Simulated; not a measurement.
Starting cell, hypothetical SnSe2 (rutile):

```
SnSe2
1.0
    6.41505     0.00000     0.00000
    0.00000     6.41505     0.00000
    0.00000     0.00000     3.99454
Sn Se
2 4
Direct
  0.00000   0.00000   0.00000
  0.50000   0.50000   0.50000
  0.30527   0.30527   0.00000
  0.80527   0.19473   0.50000
  0.19473   0.80527   0.50000
  0.69473   0.69473   0.00000
```

In this cell atom 4 (Se, nearest neighbour Sn at 2.666 Å; its periodic images, 4.0 Å or more away, move with it) is moved by s along Cartesian [111], unit vector (0.577, 0.577, 0.577); all other atoms and the cell stay fixed.

Computed with PBEsol (plane waves to 420 eV, PAW, scalar-relativistic). k mesh 6×6×9 (Γ-centred), Fermi-Dirac smearing 0.05 eV. Energies are smeared free energies. With partly filled bands, energies and forces of such displacements shift with the k mesh and the smearing. At this level the bands of SnSe2 touch or barely overlap. SnSe2 was placed on the rutile prototype; in this space group it isn't among the measured cells at hand, so it is a hypothetical phase, unless it forms under other conditions; the measured ambient cells at hand have space group No. 164. SnSe2 was relaxed with its symmetry unable to fall. ΔE is measured from the undisplaced structure. The last digit holds for this mesh only.

```tsv
s (Å)	ΔE (meV/cell)
-0.800	416.8
-0.640	276.9
-0.480	withheld
-0.320	71.1
-0.160	17.7
0.000	0.0
0.160	17.7
0.320	71.1
0.480	withheld
0.640	276.9
0.800	416.8
```

Question: Fit an even polynomial form (powers 2, 4, 6) to the given rows and predict ΔE at s = 0.480.

Answer: Least squares on the 9 given rows: ΔE = (696.1)·s² + (-11.38)·s⁴ + (-91.66)·s⁶, in meV/cell with s in Å; root-mean-square residual 0.06 meV/cell. At 0.480 the fit gives 158.7 meV/cell; the calculation gives 158.9 meV/cell, so the interpolation is off by -0.2 (-0.1 %). The quadratic term alone would give 160.4 meV/cell.

(A displaced cell: forces are minus the slopes of the energy, force constants its curvatures, and phonons follow from these.)
